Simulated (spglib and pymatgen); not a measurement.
Total pair distribution g(r) of the ideal crystal, all pairs weighted alike, broadened by a Gaussian of σ = 0.08 Å:

(r (Å), g(r)): (2.3, 0.00); (2.4, 0.07); (2.5, 1.42); (2.6, 5.73); (2.7, 4.87); (2.8, 0.87); (2.9, 0.03); (3.0, 0.00); (3.1, 0.00); (3.2, 0.00); (3.3, 0.00); (3.4, 0.00); (3.5, 0.00); (3.6, 0.00); (3.7, 0.00); (3.8, 0.00); (3.9, 0.00); (4.0, 0.00); (4.1, 0.19); (4.2, 2.57); (4.3, 7.14); (4.4, 4.16); (4.5, 0.51); (4.6, 0.01); (4.7, 0.00); (4.8, 0.03); (4.9, 0.69); (5.0, 3.95); (5.1, 4.71); (5.2, 1.18); (5.3, 0.06); (5.4, 0.00); (5.5, 0.00); (5.6, 0.00); (5.7, 0.00); (5.8, 0.00); (5.9, 0.07); (6.0, 0.77)

**Question.** Which structure gives this pair distribution?
(A) InP, F-43m (No. 216), a = b = c = 5.9039 Å, α = β = γ = 90.00°
(B) Te3As2, C2/m (No. 12), a = 15.0033 Å, b = 4.0351 Å, c = 10.1547 Å, α = γ = 90.00°, β = 94.30°
(C) GaAs, F-43m (No. 216), a = b = c = 5.7502 Å, α = β = γ = 90.00°
(D) InAs, F-43m (No. 216), a = b = c = 6.1071 Å, α = β = γ = 90.00°

**Answer.** D, InAs, F-43m (No. 216), a = b = c = 6.1071 Å, α = β = γ = 90.00°

Other candidates: Te3As2, DFT-relaxed, Materials Project mp-484; InP, DFT-relaxed, Materials Project mp-20351; GaAs, DFT-relaxed, Materials Project mp-2534.

The structure is the DFT-relaxed one (GGA, GGA+U or r2SCAN) of Materials Project entry mp-20305. (spglib and pymatgen; tolerance 0.01 Å.)
